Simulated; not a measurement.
Data:

ZnS:
```xyz
2
Lattice="0.0000 2.5169 2.5169 2.5169 0.0000 2.5169 2.5169 2.5169 0.0000" Properties=species:S:1:pos:R:3 pbc="T T T"
Zn     2.5169     2.5169     2.5169
S      0.0000     0.0000     0.0000
```

This is the PBE+D3(BJ)-relaxed structure.

All from the unnamed program at the PBE+D3(BJ) level (PAW), unless another level is named. Predict the electronic character.

metallic (no gap).

What about the formation energy from the elements (no fitted shifts)?

-0.57 eV/atom.

And the density of states at the Fermi level?

0.10 states/eV per atom (mean over ±0.08 eV).

Space group Fm-3m (rock salt). This is a known high-pressure phase of the composition, computed here at zero pressure and temperature. The PBE+D3(BJ) relaxation kept the symmetry of its start; whether a distortion lowers the energy is not shown. The references are the lowest solids computed at this level, not always the standard phases.

Potentials: the later of the program's two PAW sets.
